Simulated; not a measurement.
MoS₂ in space group R3m (No. 160; Mo on 3a, S on 3a, S on 3a) at seven volumes, DFT-PBE+D3(BJ) with PAW potentials, shape and atoms relaxed at each. One row is withheld.

```
V (Å³/atom)  P (GPa)  gap on the k-mesh (eV)
-----------  -------  ----------------------
15.668          6.94                    0.38
16.184          3.92                    0.52
16.701          1.65                    0.66
17.217          0.00                    0.79
17.734         -1.17                    0.92
18.250         -1.84                    1.05
18.767             ?                       ?
```

Problem. Fit the shown pressures and predict the withheld one.

Solution. P = (3/2)B₀(x^(7/2) − x^(5/2))[1 + (3/4)(B′ − 4)(x − 1)] with x = (V₀/V)^(2/3). Least squares on the six rows gives V₀ = 17.220 Å³/atom, B₀ = 45.3 GPa, B′ = 11.09. At V = 18.767, x = 0.9443 and P = -2.31 GPa. The run itself gave -2.30 GPa.

Problem. Do the same for the gap.

Solution. A parabola in y = ln(V/V₀) gives E_g = 0.79 + (4.4)y + (0)y² eV; at y = 0.0860 that is 1.17 eV. The run gave 1.18 eV.

Symmetry was held in the PBE+D3(BJ) relaxation. The run is not spin-polarised. Scalar-relativistic: spin–orbit coupling is off unless named, which matters more the heavier the elements.

Potentials: the earlier of the program's two PAW sets.
